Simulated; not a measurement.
**TlF: computed properties**

Method: DFT PBE+D3(BJ), scalar-relativistic, plane waves, PAW.

Plane waves to 420 eV, a k mesh through Γ of 10×10×10 on the computed 2-atom cell and Gaussian smearing (0.02 eV); no spin polarisation.

The structure is relaxed at this level of theory with its symmetry kept. Whether it is the stable form of this composition wasn't checked.

```xyz
2
Lattice="-2.0226 2.0226 2.8656 2.0226 -2.0226 2.8656 2.0226 2.0226 -2.8656" Properties=species:S:1:pos:R:3 pbc="T T T"
Tl    0.0000    0.0000    0.0000
F     0.0000    0.0000    2.8656
```

(1) Kohn–Sham band gap?

(2) Löwdin character of the top 1 eV of the valence band?

(3) Löwdin character of the lowest 1 eV of the conduction band?

(4) Electron masses at the edge by Cartesian direction of the computed cell, whose vectors are (-2.023, 2.023, 2.866), (2.023, -2.023, 2.866), (2.023, 2.023, -2.866) Å (m_e; degenerate bands sorted by energy; no spin-orbit coupling)?

(5) Hole masses at the edge by Cartesian direction of the computed cell, whose vectors are (-2.023, 2.023, 2.866), (2.023, -2.023, 2.866), (2.023, 2.023, -2.866) Å (m_e; degenerate bands sorted by energy; no spin-orbit coupling)?

(6) Electronic dielectric constant xx, yy, zz of the computed cell, whose vectors are (-2.023, 2.023, 2.866), (2.023, -2.023, 2.866), (2.023, 2.023, -2.866) Å (independent particles)?

(7) Bader charges (e)?

Spin-orbit coupling is left out, which matters for the bands of heavy elements. An atom lies near a switch of its D3 coefficient C6 between reference coordination numbers, so the dispersion energy changes steeply there and can make or shift the minimum.

Results:

(1) 2.31 eV, direct at N.

(2) F 2p 61 %, Tl 6s 35 %.

(3) Tl 6p 83 %.

(4) x: 0.23; y: 0.52; z: 0.32.

(5) x: 0.38; y: 1.3; z: 0.59.

(6) 4.6, 4.6, 4.6.

(7) Tl (1 in the cell) 0.81, F (1 in the cell) -0.81.

Cost: 12 runs of about 3.2 core-minutes in all, on Arm Neoverse V1 (shared hosts).